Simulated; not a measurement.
One crystal and one scan (energy over volume and axial ratio) at two levels, PBE (plane waves to 420 eV, PAW, scalar-relativistic) and PBEsol (plane waves to 420 eV, PAW, scalar-relativistic), each from its own relaxed cell and on its own mesh. The cell shown is that of PBE.

hypothetical SnO2 (space group P4_2/nmc)

```
SnO2
1.0
    3.59271     0.00000     0.00000
    0.00000     3.59271     0.00000
    0.00000     0.00000     5.53234
Sn O
2 4
Cartesian
  0.00000   0.00000   0.00000
  1.79635   1.79635   2.76617
  0.00000   1.79635   0.97825
  0.00000   1.79635   3.74441
  1.79635   0.00000   1.78792
  1.79635   0.00000   4.55409
```

Two coordinates are scanned: the volume, and the ratio of the stretch along z (the conventional c axis) to the stretch across it. Atoms keep their fractional coordinates.

The energy includes the smearing's −TS. SnO2 was placed on the given prototype; in this space group it isn't among the measured cells at hand, so it is a hypothetical phase, unless it forms under other conditions; the measured ambient cells at hand have space group No. 136. SnO2 was relaxed with its symmetry unable to fall. As the atoms are clamped, bonds stretch with the cell, which overstates energies and stresses. Percentages come from the unrounded values. Both scans cover V/V₀ from 0.920 to 1.080 and (c/a)/(c/a)₀ from 0.920 to 1.080.

```json
[
 {"quantity": "Lattice constant a (Å)", "PBE": "3.593", "PBEsol": "3.558", "PBE − PBEsol": "+0.035 (+1.0 %)"},
 {"quantity": "Lattice constant c (Å)", "PBE": "5.532", "PBEsol": "5.403", "PBE − PBEsol": "+0.129 (+2.4 %)"},
 {"quantity": "Relaxed volume (Å³/atom)", "PBE": "11.90", "PBEsol": "11.40", "PBE − PBEsol": "+0.50 (+4.4 %)"},
 {"quantity": "Modulus against c/a change at fixed volume, (3/4V)·∂²E/∂(ln c/a)² (fit, atoms clamped) (GPa)", "PBE": "104", "PBEsol": "122", "PBE − PBEsol": "-18 (-14 %)"}
]
```

PBE gives the higher value for: lattice constant a; lattice constant c; relaxed volume. PBE gives the lower value for: modulus against c/a change at fixed volume.

(Under strain, the slope of the energy per volume gives the stress and its curvature an elastic modulus.)
